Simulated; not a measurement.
Simulated powder pattern, Cu Kα, λ = 1.54184 Å (kinematic, ideal powder, no thermal factors, no anomalous dispersion; the 30 strongest lines at most, above 1 %, up to 2θ = 90°):

```csv
2θ (°),d (Å),I/Imax (%)
23.44,3.796,100
24.89,3.577,60
26.58,3.353,75
34.45,2.603,38
41.19,2.192,89
44.89,2.019,88
47.93,1.898,14
48.73,1.869,56
49.70,1.835,13
54.75,1.677,9.8
62.55,1.485,32
65.00,1.435,11
66.46,1.407,10
67.61,1.386,1.1
70.31,1.339,23
70.75,1.332,8.9
75.07,1.265,14
77.67,1.229,34
80.52,1.193,12
80.57,1.192,2.0
84.87,1.143,14
85.33,1.138,2.6
89.42,1.096,9.5
```

The pattern belongs to a structure relaxed with DFT-PBE with PAW potentials.

Question: Pick the material that matches.
(A) GaP, zinc blende
(B) RuS2, Pa-3 (Ru on 4a, S on 8c)
(C) Si2Mo, MoSi2 or CaC2 type
(D) CdSe, wurtzite

Answer: D, CdSe, wurtzite

Question: Give the lattice parameters.

Answer: a = 4.383 Å, c = 7.154 Å.

Space group P6_3mc (wurtzite). The cell was relaxed with PBE under the symmetry of its start. Spin–orbit coupling is left out wherever it is not named.

Potentials: the earlier of the program's two PAW sets.
